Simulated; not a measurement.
GaN (rock salt, space group No. 225), DFT-PBEsol with PAW potentials, all energies at zero smearing, with the estimated change up to a 700 eV cutoff added, with one set of potentials and settings (totals compare only within such a set). Cell of 2 atoms (1 N, 1 Ga): -4121.999 eV.

```tsv
element	reference phase	E (eV/atom)
N	P2_13, 8 atoms in the cell	-378.4882
Ga	Cmce, 4 atoms in the cell	-3743.2031
```

Formation energy per atom, worked out: (-4121.999 − 1×(-378.4882) − 1×(-3743.2031))/2 = -0.154 eV/atom (-15 kJ per mol of atoms), at 0 K, without zero-point energy or fitted corrections.

Space group Fm-3m (rock salt). This is a known high-pressure phase of the composition, computed here at zero pressure and temperature. The cell was relaxed with PBEsol under the symmetry of its start; phonons on a q-mesh show no instability. The references are the lowest solids computed at this level, not always the standard phases (solids in place of the gases).

Potentials: the later of the program's two PAW sets.
